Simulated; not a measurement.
A: Ni (fcc, Cu type), a = b = c = 3.4628 Å, α = β = γ = 90.00°
B: hypothetical PbTe (zinc blende), a = 7.206 Å, b = 7.206 Å, c = 7.206 Å, α = 90.00°, β = 90.00°, γ = 90.00°
C: hypothetical Ag2S (anti-fluorite), a = 6.090 Å, b = 6.090 Å, c = 6.090 Å, α = 90.00°, β = 90.00°, γ = 90.00°
D: HfO2 (fluorite), a = b = c = 5.0438 Å, α = β = γ = 90.00°
E: hypothetical TeO2 (fluorite), a = 5.324 Å, b = 5.324 Å, c = 5.324 Å, α = 90.00°, β = 90.00°, γ = 90.00°

Scan: energy against volume (even scaling of the relaxed cell, symmetry kept). All come from one method, each on a k mesh of its own. Ag2S was placed on the fluorite prototype; in this space group it isn't among the measured cells at hand, so it is a hypothetical phase, unless it forms under other conditions; the measured ambient cells at hand have space group No. 14. All were relaxed with their symmetry unable to fall. At this level the bands of Ag2S touch or barely overlap. HfO2 is run without spin polarisation. PbTe was placed on the zincblende prototype; in this space group it isn't among the measured cells at hand, so it is a hypothetical phase, unless it forms under other conditions; the measured ambient cells at hand have space group No. 225. Relaxed Ni ends ferromagnetic. Spin-orbit coupling is left out. TeO2 was placed on the fluorite prototype; in this space group it isn't among the measured cells at hand, so it is a hypothetical phase, unless it forms under other conditions; the measured ambient cells at hand have space group No. 19 or 61 or 92. This is a high-temperature form of HfO2. The magnetic order is the one the run started from; other orders were not tried. (This holds for the magnetic or f-shell members.)

Q: Put the candidates in order of bulk modulus (fitted), lowest first, for PBEsol (plane waves to 420 eV, PAW, scalar-relativistic).

A: B (27.3 GPa), C (82.1 GPa), E (177 GPa), A (229 GPa), D (264 GPa)

(Under strain, the slope of the energy per volume gives the stress and its curvature an elastic modulus.)
